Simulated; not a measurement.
**O under strains and displacements**

Level of theory: DFT PBEsol, scalar-relativistic, plane waves, PAW.

Plane waves to 420 eV, a k mesh through Γ of 6×6×6 on the computed 12-atom cell and Gaussian smearing (0.02 eV); no spin polarisation.

Reference cell:

```yaml
crystal:
  lattice:
    - [4.70600, 0.00000, 0.00000]
    - [0.00000, 4.70600, 0.00000]
    - [0.00000, 0.00000, 4.98887]
  atoms:
    - { symbol: O, position: [0.59557, 0.26497, 0.50712] }
    - { symbol: O, position: [0.40443, 0.73503, 0.00712] }
    - { symbol: O, position: [0.76497, 0.90443, 0.25712] }
    - { symbol: O, position: [0.23503, 0.09557, 0.75712] }
    - { symbol: O, position: [0.73503, 0.40443, 0.99288] }
    - { symbol: O, position: [0.26497, 0.59557, 0.49288] }
    - { symbol: O, position: [0.90443, 0.76497, 0.74288] }
    - { symbol: O, position: [0.09557, 0.23503, 0.24288] }
    - { symbol: O, position: [0.96935, 0.03065, 0.75000] }
    - { symbol: O, position: [0.03065, 0.96935, 0.25000] }
    - { symbol: O, position: [0.53065, 0.53065, 0.50000] }
    - { symbol: O, position: [0.46935, 0.46935, 0.00000] }
```

Each variant moves atoms of this cell by the vectors given, if any (Å), and then applies a symmetric strain (tensor components, Cartesian axes). The reference cell isn't relaxed at this level. Energies are per atom at zero smearing, counted from the reference cell. Pressure is positive in compression.

1. strain (xx yy zz yz xz xy, %) -1.68 -1.68 1.32 0.00 0.00 0.00; moves: O1 (0.016, -0.093, -0.059); O2 (-0.016, 0.093, -0.059); O3 (-0.093, -0.016, -0.059); O4 (0.093, 0.016, -0.059); O5 (0.093, -0.016, 0.059); O6 (-0.093, 0.016, 0.059); O7 (-0.016, -0.093, 0.059); O8 (0.016, 0.093, 0.059); O9 (0.051, -0.051, 0.000); O10 (-0.051, 0.051, 0.000); O11 (-0.051, -0.051, 0.000); O12 (0.051, 0.051, 0.000)
2. no strain; moves: O3 (0.000, 0.225, 0.000)
3. strain (xx yy zz yz xz xy, %) 0.00 -0.05 0.77 1.00 0.24 -0.06; moves: O1 (0.087, -0.004, 0.000); O2 (-0.008, -0.095, -0.037); O3 (-0.003, 0.019, -0.006); O4 (-0.026, -0.016, 0.009); O5 (-0.056, -0.008, -0.010); O6 (-0.007, 0.060, -0.013); O7 (-0.044, -0.004, 0.039); O8 (-0.025, 0.016, -0.057); O9 (0.049, -0.027, 0.032); O10 (0.040, 0.007, 0.006); O11 (-0.025, 0.037, 0.026); O12 (0.018, 0.014, 0.012)
4. strain (xx yy zz yz xz xy, %) 2.54 -0.01 3.44 -0.26 0.00 0.00; moves: O1 (-0.017, -0.004, -0.014); O2 (0.108, 0.105, -0.102); O3 (-0.038, -0.025, -0.055); O4 (-0.006, -0.111, -0.059); O5 (-0.006, 0.111, 0.059); O6 (-0.038, 0.025, 0.055); O7 (0.108, -0.105, 0.102); O8 (-0.017, 0.004, 0.014); O9 (-0.096, -0.136, 0.137); O10 (0.049, -0.177, 0.002); O11 (0.049, 0.177, -0.002); O12 (-0.096, 0.136, -0.137)
5. strain (xx yy zz yz xz xy, %) -1.29 -1.29 7.71 0.00 0.00 0.00; moves: O1 (-0.016, -0.015, -0.027); O2 (0.016, 0.015, -0.027); O3 (-0.015, 0.016, -0.027); O4 (0.015, -0.016, -0.027); O5 (0.046, -0.031, 0.015); O6 (-0.046, 0.031, 0.015); O7 (-0.031, -0.046, 0.015); O8 (0.031, 0.046, 0.015); O9 (0.047, -0.063, 0.012); O10 (-0.047, 0.063, 0.012); O11 (-0.063, -0.047, 0.012); O12 (0.063, 0.047, 0.012)
6. strain (xx yy zz yz xz xy, %) 2.08 2.08 -3.92 0.00 0.00 0.00; moves: O1 (-0.022, 0.001, -0.058); O2 (0.022, -0.001, -0.058); O3 (0.001, 0.022, -0.058); O4 (-0.001, -0.022, -0.058); O5 (-0.001, 0.022, 0.058); O6 (0.001, -0.022, 0.058); O7 (0.022, 0.001, 0.058); O8 (-0.022, -0.001, 0.058); O9 (0.173, -0.173, 0.000); O10 (-0.173, 0.173, 0.000); O11 (-0.173, -0.173, 0.000); O12 (0.173, 0.173, 0.000)
7. no strain; moves: O4 (0.015, -0.032, 0.028)

The reference cell has pressure 13.37 GPa, largest force 0.919 eV/Å and gap 0.77 eV.

Question: Order the variants by energy, lowest first.

Answer: 5 (-43.7 meV/atom), 7 (0.5 meV/atom), 2 (18.4 meV/atom), 3 (38.9 meV/atom), 1 (79.9 meV/atom), 4 (151.5 meV/atom), 6 (299.9 meV/atom).

Question: Order them by pressure, highest first.

Answer: 6 (38.80 GPa), 3 (17.94 GPa), 2 (15.50 GPa), 5 (14.06 GPa), 7 (13.29 GPa), 1 (8.87 GPa), 4 (0.98 GPa).

Each cell of O holds molecules, and where no dispersion correction was added their binding is poorly described.

Cost: 8 runs of about 12 core-minutes in all, on Arm Neoverse N1 (shared hosts).